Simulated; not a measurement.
## Formation energy of AuCu3-type AcBi3

Level of theory: DFT, PBEsol, scalar-relativistic, no spin polarisation; plane waves to 600 eV with PAW datasets, Γ-centred 6×6×6 mesh, 0.05 eV Gaussian smearing. The datasets are the program's generated set soft_2.

The cell came from substitution into a structure type; no database entry of this phase was matched, which doesn't show that none exists.

The structure is cubic, space group Pm-3m (No. 221). The conventional cell has a = 5.027 Å, b = 5.027 Å, c = 5.027 Å, α = 90.00°, β = 90.00°, γ = 90.00°. Around Ac (site symmetry m-3m) lie 12 Bi at 3.55 Å. Bi (site symmetry 4/mmm) has 4 Ac at 3.55 Å and 8 Bi at 3.55 Å as nearest neighbours. (Shells end 15 % past the nearest neighbour.)

The elements were computed in their standard states with the same datasets, cutoff and functional (metals past bismuth relaxed, though not below 94.5 % of their measured volumes, the rest of the way estimated from pressure and bulk modulus). Absolute energies hang on the potentials; compare differences alone.

Energy of the relaxed cell (4 atoms, smearing extrapolated to zero): -52586.732 eV. Elements, in eV/atom: Ac -15858.377, Bi -12242.003.

Q: What is the formation energy?

A: [-52586.732 − (1 × -15858.377 + 3 × -12242.003)] / 4 = -0.59 eV/atom, or -57 kJ per mole of atoms.

The value is for 0 K, without zero-point energy. A negative value shows stability against the elements alone, not against other compounds or structures.

Scalar-relativistic only: spin–orbit splittings of the heavy atoms' levels are missing.

Time and hardware: 5 of the runs behind this (PBEsol single point; inputs of 4 atoms) took 8.3 to 29 s of wall time each (median 8.8 s), on 4 threads (processor not recorded). The program was a development build.
